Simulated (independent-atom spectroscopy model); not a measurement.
## Na₃ZrF₇: X-ray fluorescence

Material: Na₃ZrF₇, density 3.28 g/cm³ (from a DFT-relaxed cell). Calculated with the Sherman equation for a thick sample under monochromatic light: primary fluorescence only, ideal detector. Only a fixed set of main lines is modelled (Kα, Kβ; from Sc Lℓ, Lη, Lα, Lβ1-4,6,15, Lγ1-3; from Gd Mα and Mβ, which are rough), and Siegbahn partners within 80 eV are merged at their weighted mean. Lines under 1 keV or 0.3 % are left out.

Conditions: 8.048 keV photons, incidence 60°, take-off 40° from the surface.

```
energy (keV)  assignment  relative intensity  depth (μm)
       1.041    Na Kα1,2                 5.9        0.53
       1.792       Zr Lℓ                 2.8         1.4
       1.876       Zr Lη                 1.2         1.6
       2.042    Zr Lα1,2               100.0         1.9
       2.124      Zr Lβ1                51.2         2.2
       2.171      Zr Lβ6                0.73         2.3
       2.196    Zr Lβ3,4                13.8         2.3
       2.219   Zr Lβ2,15                 1.5         2.4
       2.304      Zr Lγ1                0.47         1.6
       2.503    Zr Lγ2,3                 1.4         1.6
```

The depth is the 1/e sampling depth of each line in this geometry.

No peak is listed for F: its lines are not excited, lie outside the range or fall under the cut.
